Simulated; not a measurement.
SiGe:
```cif
data_Ge2Si2
_chemical_formula_sum 'Si2 Ge2'
_space_group_name_H-M_alt 'P63mc'
_space_group_IT_number 186
_space_group_name_Hall 'P 6c -2c'
_cell_length_a 3.90389
_cell_length_b 3.90389
_cell_length_c 6.45333
_cell_angle_alpha 90.000
_cell_angle_beta 90.000
_cell_angle_gamma 120.000
loop_
_atom_site_label
_atom_site_type_symbol
_atom_site_symmetry_multiplicity
_atom_site_Wyckoff_symbol
_atom_site_fract_x
_atom_site_fract_y
_atom_site_fract_z
_atom_site_occupancy
Si1 Si 2 b 0.33333 0.66667 0.37448 1
Ge1 Ge 2 b 0.33333 0.66667 0.00052 1
```

Relaxed at zero pressure with the unnamed program at the r²SCAN level (PAW).

### Question
The volume is raised by 6 % and shape and atoms relax at that volume. What pressure results, and how do the axes share the change?

### Answer
-4.3 GPa; a 2.0 %, b 2.0 %, c 1.9 %; the energy rises by 18 meV/atom.

### Question
The gap sampled on the k-mesh is 0.66 eV before. And after?

### Answer
0.61 eV.

### Question
Give the new structure.

### Answer

Space group P6₃mc (No. 186); a = b = 3.9812 Å, c = 6.5775 Å, α = β = 90.00°, γ = 120.00°

```
atom  site  symmetry       x       y       z
----  ----  --------  ------  ------  ------
Si      2b       3m.  0.3333  0.6667  0.3747
Ge      2b       3m.  0.3333  0.6667  0.0003
```

The phase is kept; no other phase was compared at this pressure.

Space group P6_3mc (wurtzite). The first step of the workflow began from a Materials Project structure, measured or hypothetical; the Crystallography Open Database copy checked does not list it. Whether it is the stable phase at ambient conditions was not checked. The cell was relaxed with r²SCAN under the symmetry of its start; of distortions, only those at the zone centre were tested. Scalar-relativistic: spin–orbit coupling is off unless named, which matters more the heavier the elements.

Potentials: the earlier of the program's two PAW sets. The files were generated under PBE; for other functionals the program regenerates the frozen cores, and for LDA and PBEsol the local potential too.
